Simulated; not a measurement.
AlBRu:
```
CELL_PARAMETERS angstrom
      1.61766    -6.73174     0.00000
      1.61766     6.73174     0.00000
      0.00000     0.00000     3.05658
ATOMIC_POSITIONS crystal
  Al 0.69732 0.30268 0.25000
  Al 0.30268 0.69732 0.75000
  B  0.47001 0.52999 0.75000
  B  0.52999 0.47001 0.25000
  Ru 0.09412 0.90588 0.75000
  Ru 0.90588 0.09412 0.25000
```

Relaxed with r²SCAN.

Problem. Map the valence electron density (e/Å³), cut off at 0.8 on the plane through (0.697, 0.303, 0.250) spanned by u = [0, 0, 1] and v = [1, -1, 0] in lattice vectors, from the unnamed program at the r²SCAN level (PAW).

Solution. x is the fraction of u, y of v (the angle between them is 90°; rows are the nearest grid lines); atoms in the plane: Al at (0.00, 0.00), Al at (0.50, 0.61), B at (0.50, 0.77), B at (0.00, 0.83), Ru at (0.50, 0.40), Ru at (0.00, 0.21).
```
y \ x   0.000  0.0625  0.188  0.250  0.375  0.438  0.562  0.625  0.750  0.812  0.938   1.00
------  -----  ------  -----  -----  -----  -----  -----  -----  -----  -----  -----  -----
1.00    0.046   0.050  0.116  0.178  0.210  0.199  0.199  0.210  0.178  0.116  0.050  0.046
0.925   0.317   0.313  0.283  0.257  0.218  0.207  0.207  0.218  0.257  0.283  0.313  0.317
0.850   0.461   0.558  0.654  0.554  0.390  0.352  0.352  0.390  0.554  0.654  0.558  0.461
0.775   0.503   0.516  0.622  0.711  0.746  0.486  0.486  0.746  0.711  0.622  0.516  0.503
0.700   0.200   0.206  0.246  0.279  0.361  0.388  0.388  0.361  0.279  0.246  0.206  0.200
0.625   0.204   0.208  0.221  0.199  0.088  0.061  0.061  0.088  0.199  0.221  0.208  0.204
0.550   0.168   0.173  0.203  0.222  0.226  0.219  0.219  0.226  0.222  0.203  0.173  0.168
0.450   0.217   0.229  0.390  0.620  0.800  0.800  0.800  0.800  0.620  0.390  0.229  0.217
0.375   0.234   0.257  0.651  0.800  0.800  0.800  0.800  0.800  0.800  0.651  0.257  0.234
0.300   0.301   0.293  0.262  0.249  0.255  0.258  0.258  0.255  0.249  0.262  0.293  0.301
0.225   0.800   0.800  0.800  0.800  0.373  0.263  0.263  0.373  0.800  0.800  0.800  0.800
0.150   0.800   0.800  0.800  0.532  0.267  0.223  0.223  0.267  0.532  0.800  0.800  0.800
0.0750  0.279   0.274  0.250  0.227  0.186  0.173  0.173  0.186  0.227  0.250  0.274  0.279
0.000   0.046   0.050  0.116  0.178  0.210  0.199  0.199  0.210  0.178  0.116  0.050  0.046
```

The density is the valence pseudo-density with augmentation charge, so density and ELF within about 1 Å of a nucleus are not all-electron values.

Space group Cmcm. The start of the workflow was typed in or built on a structure type; neither database checked (COD, Materials Project) lists it. Its standing as an ambient phase is unchecked. The cell was relaxed with r²SCAN under the symmetry of its start; its stability against distortions is not shown here. No spin polarisation was allowed.

Potentials: the earlier of the program's two PAW sets. The files were generated under PBE; for other functionals the program regenerates the frozen cores, and for LDA and PBEsol the local potential too.
